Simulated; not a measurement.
This cell of SrPt$_{3}$P (space group P4/nmm) is off equilibrium:

```
SrPt3P
1.0
    5.66186     0.00000     0.00000
    0.00000     5.66186     0.00000
    0.00000     0.00000     5.24479
Pt Sr P
6 2 2
Cartesian
  0.00000   2.83093   0.76350
  2.83093   0.00000   4.48129
  1.41547   1.41547   2.62240
  1.41547   4.24640   2.62240
  4.24640   4.24640   2.62240
  4.24640   1.41547   2.62240
  0.00000   0.00000   0.00000
  2.83093   2.83093   0.00000
  0.00000   2.83093   3.83881
  2.83093   0.00000   1.40598
```

Calculation: PBE (plane waves to 420 eV, PAW, scalar-relativistic). k mesh 8×8×9 (Γ-centred), Fermi-Dirac smearing 0.05 eV. E stands for the smeared free energy. Stress and pressure are positive under compression. Spin-orbit coupling is left out, though Pt is heavy. SrPt3P is run without spin polarisation. The structure is the distorted antiperovskite of the known superconductor SrPt3P. SrPt3P was relaxed with its symmetry unable to fall.

Task: What is the stress tensor (GPa)?

Result: 
```
   18.7      0.0      0.0
    0.0     18.7      0.0
    0.0      0.0     22.1
```
The pressure, a third of the trace, is 19.8 GPa.

Task: It is the relaxed cell scaled evenly to V/V₀ = 0.893, atoms relaxed where free. What is its energy relative to the relaxed cell?

Result: 111 meV/atom.

(A scan under strain: stresses follow from slopes of the energy per volume, elastic moduli from its curvatures.)
